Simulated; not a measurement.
GaCuBr₄ in space group P-42c (No. 112; Ga on 2d, Cu on 2e, Br on 8n) at seven volumes, plane-wave PAW r²SCAN, shape and atoms relaxed at each. One row is withheld.

```csv
V (Å³/atom),P (GPa),gap on the k-mesh (eV)
26.875,1.67,2.10
27.761,0.95,2.07
28.647,0.42,2.05
29.533,0.00,2.03
30.419,-0.32,2.02
31.305,-0.59,2.00
32.191,?,?
```

Problem. Fit the shown pressures and predict the withheld one.

Solution. P = (3/2)B₀(x^(7/2) − x^(5/2))[1 + (3/4)(B′ − 4)(x − 1)] with x = (V₀/V)^(2/3). Least squares on the six rows gives V₀ = 29.521 Å³/atom, B₀ = 12.4 GPa, B′ = 7.69. At V = 32.191, x = 0.9439 and P = -0.76 GPa. The run itself gave -0.80 GPa.

Problem. Do the same for the gap.

Solution. A parabola in y = ln(V/V₀) gives E_g = 2.03 + (-0.6)y + (1)y² eV; at y = 0.0866 that is 1.99 eV. The run gave 1.98 eV.

The first step of the workflow began from a Materials Project structure, measured or hypothetical; the Crystallography Open Database copy checked does not list it. Whether it is the stable phase at ambient conditions was not checked. The cell was relaxed with r²SCAN under the symmetry of its start; its stability against distortions is not shown here. The run is not spin-polarised. Spin–orbit coupling is left out wherever it is not named.

Potentials: the later of the program's two PAW sets.
